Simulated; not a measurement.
# Calculated with an electronic-structure code: YbCuSi, relaxation

Launch command:

```bash
dft run input.yaml --threads 2 --pin off --max-ram 4096MiB --backend cpu --events-out ev --progress --plain --runs-dir out
```

The input file (plane waves):

```yaml
crystal:
  lattice:
    - [2.053627, 3.548387, 0.028065]
    - [-2.061831, 3.553124, 0.017068]
    - [0.019037, 0.045112, 7.197367]
  atoms:
    - { symbol: Yb, position: [0.05737, 0.876772, 0.022183] }
    - { symbol: Yb, position: [0.026334, 0.022065, 0.512117] }
    - { symbol: Cu, position: [0.325266, 0.348963, 0.254068] }
    - { symbol: Cu, position: [0.678536, 0.633206, 0.765122] }
    - { symbol: Si, position: [0.365705, 0.350478, 0.757046] }
    - { symbol: Si, position: [0.642797, 0.66763, 0.250997] }
kpoints:
  mp_grid: { grid: [5, 5, 3], shift: [0.5, 0.5, 0.0] }
magnetization:
  spin_polarized: true
scf:
  occupations: { method: fermi_dirac, width: 0.0454 }
  lower_state_search: "off"
hamiltonian:
  pseudopotentials: { kind: paw }
  xc: pbe
basis:
  ecutwfc: 420
  fft_grid_basis: typed
relax:
  max_steps: 80
  cell: { p_target: 0.0 }
  f_tol: 0.03
output:
  forces: true
  stress: true
  eigenvalues: true
  bader: false
  populations: true
  elf: true
  write_potential: true
  volumetric_format: npy
  dos:
    e_range: [-12, 8]
    de: 0.05
    projected: { site_lists: { Cu: [Cu], Si: [Si], Yb: [Yb] } }
checkpoint:
  read: saved_state
```

Origin of the cell: a strained cell with displaced atoms, so it need not be a known compound.

The saved state is a converged single point of the same cell.

Steps («new basis» is an SCF on plane waves selected anew at the same cell):

```csv
step,ΔF (meV/atom),max force component (eV/Å),P (GPa),volume (Å³),SCF iterations,step was
1,0.0,2.754,9.32,105.17,15,accepted
2,-148.2,1.496,3.18,108.82,20,accepted
3,-201.8,0.335,-0.03,112.95,18,accepted
4,-208.7,0.011,0.15,112.73,20,accepted
5,-208.8,0.005,0.04,112.98,12,accepted
6,-208.8,0.002,0.00,113.09,14,accepted
7,-209.4,0.002,0.05,113.09,21,new basis
8,-209.4,0.001,0.01,113.24,12,accepted
9,-209.4,0.001,0.01,113.24,10,new basis
```

Step 1, with forces in eV/Å:

```xyz
6
Lattice="2.054 3.548 0.028 -2.062 3.553 0.017 0.019 0.045 7.197" Properties=species:S:1:pos:R:3:forces:R:3 pbc="T T T" step=1
Yb   -1.690    3.320    0.176   -2.744    1.240   -1.158
Yb    0.018    0.195    3.687    0.023   -0.641    0.007
Cu   -0.047    2.406    1.844    1.032   -1.123    0.850
Cu    0.102    4.692    5.537   -0.020    2.324    0.090
Si    0.043    2.577    5.465    0.863   -2.754   -0.437
Si   -0.052    4.664    1.836    0.846    0.954    0.648
```

Step 2, with forces in eV/Å:

```xyz
6
Lattice="2.083 3.587 0.014 -2.060 3.574 0.025 -0.020 0.039 7.337" Properties=species:S:1:pos:R:3:forces:R:3 pbc="T T T" step=2
Yb   -1.853    3.431    0.137   -0.960    0.683   -0.436
Yb    0.011    0.126    3.760    0.163   -0.383   -0.090
Cu   -0.009    2.421    1.897    0.419   -0.616    0.299
Cu    0.113    4.744    5.639   -0.121    1.244    0.036
Si    0.069    2.530    5.556    0.232   -1.496    0.039
Si    0.012    4.726    1.907    0.267    0.569    0.152
```

Step 3, with forces in eV/Å:

```xyz
6
Lattice="2.041 3.592 0.011 -2.044 3.594 0.012 -0.004 0.020 7.695" Properties=species:S:1:pos:R:3:forces:R:3 pbc="T T T" step=3
Yb   -1.932    3.557    0.103   -0.271    0.167   -0.107
Yb    0.045    0.039    3.931    0.057   -0.102   -0.024
Cu    0.040    2.420    1.961    0.118   -0.163    0.125
Cu    0.073    4.769    5.911   -0.011    0.313   -0.054
Si    0.070    2.431    5.912    0.043   -0.335   -0.175
Si    0.044    4.784    1.953    0.064    0.119    0.236
```

Step 4, with forces in eV/Å:

```xyz
6
Lattice="2.041 3.575 0.001 -2.039 3.573 0.000 -0.001 -0.003 7.732" Properties=species:S:1:pos:R:3:forces:R:3 pbc="T T T" step=4
Yb   -1.973    3.570    0.079    0.008    0.001    0.004
Yb    0.067   -0.005    3.947    0.000    0.002   -0.011
Cu    0.067    2.384    2.011   -0.005   -0.010    0.004
Cu    0.068    4.756    5.880   -0.003    0.000   -0.001
Si    0.067    2.380    5.880   -0.002   -0.004   -0.004
Si    0.068    4.759    2.011    0.003    0.011    0.008
```

Step 9, with forces in eV/Å:

```xyz
6
Lattice="2.038 3.569 0.001 -2.038 3.569 0.001 -0.001 -0.002 7.784" Properties=species:S:1:pos:R:3:forces:R:3 pbc="T T T" step=9
Yb   -1.971    3.566    0.081    0.000    0.000    0.000
Yb    0.066   -0.004    3.972    0.000    0.000    0.000
Cu    0.067    2.380    2.026    0.000   -0.001    0.000
Cu    0.066    4.750    5.919    0.000    0.001    0.000
Si    0.066    2.376    5.918    0.000   -0.001    0.000
Si    0.067    4.754    2.027    0.000    0.001    0.000
```

```
Free energy lowered by  : 209.4 meV/atom
Volume change           : 7.67 %
Final pressure          : 0.01 GPa
Relaxation steps listed : 9
```

Caveats: f shells without a U or exact exchange are poorly placed; no moments, though an odd count or open d shells may carry them; no spin-orbit coupling, though heavy elements are present; spin is on but no moment was typed; the k mesh is coarse if the cell is a metal.

The run took 7.5 min on 2 threads of Arm Neoverse N1, on a shared host, peak memory 0.63 GiB, from a saved density.
